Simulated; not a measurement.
**Does relaxation matter for the field gradients of CdSe with La replacing Cd?**

Start: a supercell of CdSe (wurtzite type, P6_3mc) built from an entry of the Crystallography Open Database (COD) (the entry's cell lengths or inner coordinates differ somewhat from later room-temperature determinations), with all atoms left at the host's positions.

Space group P3m1 (No. 156); a = 8.6000, c = 14.0400 Å, γ = 120.00°.

```
site  Wyckoff  site symmetry       x       y       z
  La       1a            3m.  0.0000  0.0000  0.0000
 Cd2       1a            3m.  0.0000  0.0000  0.5000
 Cd3       3d            .m.  0.0000  0.5000  0.0000
 Cd4       3d            .m.  0.0000  0.5000  0.5000
 Cd9       3d            .m.  0.1667  0.8333  0.2500
Cd10       3d            .m.  0.1667  0.8333  0.7500
Cd15       1c            3m.  0.6667  0.3333  0.2500
Cd16       1c            3m.  0.6667  0.3333  0.7500
Se17       1a            3m.  0.0000  0.0000  0.1925
Se18       1a            3m.  0.0000  0.0000  0.6925
Se19       3d            .m.  0.0000  0.5000  0.1925
Se20       3d            .m.  0.0000  0.5000  0.6925
Se25       3d            .m.  0.1667  0.8333  0.4425
Se26       3d            .m.  0.1667  0.8333  0.9425
Se31       1c            3m.  0.6667  0.3333  0.4425
Se32       1c            3m.  0.6667  0.3333  0.9425
```

One atom of each set is listed.

Level of theory: DFT, PBE, plane waves and PAW, scalar-relativistic, 420 eV cutoff, Γ-centred 3×3×2 k-points, Fermi–Dirac smearing 0.01 eV, cell charge +1.

The largest force at the start is 2.4 eV/Å. Relaxing the ions at fixed cell moves them by 0.238 Å at most (atom 28, Se) and 0.108 Å rms.

| site | moved (Å) | first shell before | first shell after | V_zz before (10²¹ V/m²) | η before |
| --- | --- | --- | --- | --- | --- |
| La | 0.016 | 4 Se at 2.61–2.70 Å | 4 Se at 2.83–2.85 Å | 2.62 | 0.00 |
| Cd2 | 0.089 | 4 Se at 2.61–2.70 Å | 4 Se at 2.62–2.66 Å | 4.20 | 0.00 |
| Cd3 | 0.093 | 4 Se at 2.61–2.70 Å | 4 Se at 2.60–2.63 Å | -1.98 | 0.34 |
| Cd9 | 0.132 | 4 Se at 2.61–2.70 Å | 4 Se at 2.61–2.65 Å | 1.90 | 0.89 |
| Cd10 | 0.130 | 4 Se at 2.61–2.70 Å | 4 Se at 2.60–2.66 Å | 5.71 | 0.02 |
| Cd15 | 0.019 | 4 Se at 2.61–2.70 Å | 4 Se at 2.61–2.63 Å | 2.12 | 0.00 |
| Cd16 | 0.096 | 4 Se at 2.61–2.70 Å | 4 Se at 2.62 Å | 3.87 | 0.00 |
| Se17 | 0.129 | 3 Cd at 2.61 Å, 1 La at 2.70 Å | 3 Cd at 2.65 Å, 1 La at 2.85 Å | -15.96 | 0.00 |
| Se19 | 0.016 | 4 Cd at 2.61–2.70 Å | 4 Cd at 2.60–2.63 Å | 1.15 | 0.62 |
| Se20 | 0.087 | 4 Cd at 2.61–2.70 Å | 4 Cd at 2.60–2.63 Å | -1.69 | 0.62 |
| Se25 | 0.030 | 4 Cd at 2.61–2.70 Å | 4 Cd at 2.61–2.62 Å | 0.51 | 0.57 |
| Se26 | 0.238 | 3 Cd at 2.61–2.70 Å, 1 La at 2.61 Å | 3 Cd at 2.63–2.66 Å, 1 La at 2.83 Å | -15.49 | 0.22 |
| Se31 | 0.076 | 4 Cd at 2.61–2.70 Å | 4 Cd at 2.61 Å | -0.23 | 0.00 |
| Se32 | 0.016 | 4 Cd at 2.61–2.70 Å | 4 Cd at 2.62–2.63 Å | -4.54 | 0.00 |

Problem. What are V_zz and η after the relaxation?

Solution. 

```csv
site,V_zz after,η after,change of V_zz
La,-0.24,0.00,-2.86
Cd2,0.92,0.00,-3.28
Cd3,3.34,0.62,–
Cd9,-2.65,0.85,–
Cd10,4.96,0.53,-0.75
Cd15,-0.65,0.00,-2.77
Cd16,-0.61,0.00,-4.48
Se17,-13.51,0.00,+2.45
Se19,2.55,0.25,–
Se20,-1.59,0.05,+0.10
Se25,2.02,0.70,+1.51
Se26,-15.74,0.08,-0.25
Se31,0.50,0.00,+0.73
Se32,-0.45,0.00,+4.09
```

The largest change of V_zz along a kept axis is on Cd16, from 3.87 to -0.61. Where |V_zz| stays above 0.1 and the axes keep their order, η moves most on Se20, from 0.62 to 0.05. On Se25 V_xx and V_yy change places (or their axes turn by over 50°), so the two values of η hide a larger change. V_zz changes sign on Cd16 (same axis), La (same axis), Cd15 (same axis), Se31 (same axis). On Cd3, Cd9, Se19 the largest principal value lies along another axis in the second run, so the two V_zz can't be compared directly. The table leaves out 2 of the 16 sites, with |V_zz| up to 3.50; their tensors move by 2.55 at most along any direction. The statements above cover all sites. The host's own positions weren't relaxed first, so part of the change far from the defect can be the host's relaxation.

The defect repeats with the cell of 32 atoms, so it feels its images: sites between two images don't show the values beside a lone defect, and zeros or small values of η there can come from the images' arrangement. Cd and Se carry a gradient in the pure host already, so the values there aren't the defect's effect alone. A uniform background compensates the cell's charge. Without spin–orbit coupling (the program notes it for Cd and La) the gradients can shift by some per cent, and by up to a factor of two as the program warns. With a gap of 0.8 eV on this mesh, small gradients can still move by 0.1 × 10²¹ V/m² or more as the k-mesh gets denser.
Before: The neighbours have not yet relaxed around the defect (largest force 2.4 eV/Å), and relaxing can change the values around it severalfold.
After: The relaxation keeps the site symmetry 3m of the start, so the impurity can move only along its axis; a start off the site could end lower.

Of two timed runs behind this (inputs of 32 atoms), the shorter took 83 s of wall time and the longer 4.4 min, on 4 threads of AMD EPYC 7B13 (Zen 3). Launch command: `dft run input.yaml --threads 4 --pin off --max-ram 8192MiB --backend cpu --events-out ev --progress --plain --runs-dir out`. The machines were shared, and the program was a development build.
